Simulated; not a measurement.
The cell below belongs to a search over invented structures; it isn't taken from experiment.

Input and command of a plane-wave DFT calculation:

```yaml
crystal:
  lattice:
    - [3.6733842179, -5.3772480395, 0.0]
    - [3.6733842179, 5.3772480395, 0.0]
    - [0.0, 0.0, 3.1561750419]
  atoms:
    - { symbol: Ag, position: [0.0, 0.0, 0.0] }
    - { symbol: Ag, position: [0.5, 0.5, 0.0] }
    - { symbol: Pt, position: [0.0, 0.5, 0.5] }
    - { symbol: Pt, position: [0.5, 0.0, 0.5] }
    - { symbol: O, position: [0.0780442703, 0.3461209791, 0.0] }
    - { symbol: O, position: [0.3461209791, 0.0780442703, 0.0] }
    - { symbol: O, position: [0.3304359824, 0.6695640176, 0.5] }
    - { symbol: O, position: [0.6695640176, 0.3304359824, 0.5] }
    - { symbol: O, position: [0.9219557297, 0.6538790209, 0.0] }
    - { symbol: O, position: [0.6538790209, 0.9219557297, 0.0] }
basis:
  ecutwfc: 420
kpoints:
  mp_grid: { grid: [6, 6, 10] }
  band_path:
    path:
      - [[0.0, 0.0, 0.0], [-0.5, 0.5, 0.0], [-0.36666822, 0.63333178, 0.0]]
      - [[0.36666822, 0.36666822, 0.0], [0.0, 0.0, 0.0], [0.0, 0.0, 0.5], [0.36666822, 0.36666822, 0.5]]
      - [[-0.36666822, 0.63333178, 0.5], [-0.5, 0.5, 0.5], [-0.5, 0.5, 0.0]]
      - [[0.0, 0.0, 0.0], [0.0, 0.5, 0.0], [0.0, 0.5, 0.5], [0.0, 0.0, 0.5], [-0.5, 0.5, 0.5]]
    npoints: 14
hamiltonian:
  xc: pbesol
scf:
  occupations: { method: gaussian, width: 0.1 }
  n_extra_bands: 25
output:
  forces: true
  stress: true
  eigenvalues: true
  populations: true
  dos: { projected: true, de: 0.02, nscf_kmesh: { grid: [8, 8, 12] } }
  bader: true
  write_density: true
  write_potential: true
  elf: true
  volumetric_format: npy
```

```bash
dft run input.yaml --threads 1 --pin off --max-ram 2560MiB --backend cpu --events-out ev --progress --plain --runs-dir out
```

Processor: Arm Neoverse V1, 1 thread, on a host shared with other jobs.

Estimate time, memory and problem size.

About 4.3 min, peak memory 1.1 GiB. It solves 80 bands at 78 k points (after reduction by symmetry) with about 2419 plane waves, in 9 SCF iterations.
